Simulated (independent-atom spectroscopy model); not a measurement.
Model calculation of the refractive index n = 1 − δ + i β from Henke atomic scattering factors, independent atoms; the tables cover 30 eV to 30 keV.

The intended calculation: CuH₂PbSO₆, density 5.039 g/cm³, photon energy 524.9 eV.

Question: This was typed. What does the program do?

```yaml
formula: CuH2PbSO6
density: -5.039   # g/cm3
photon_energy: 524.9   # eV
```

Answer: It refuses the input: density must be positive. The density has a minus sign. The sound input gives δ = 1.690e-03 and β = 7.965e-04.
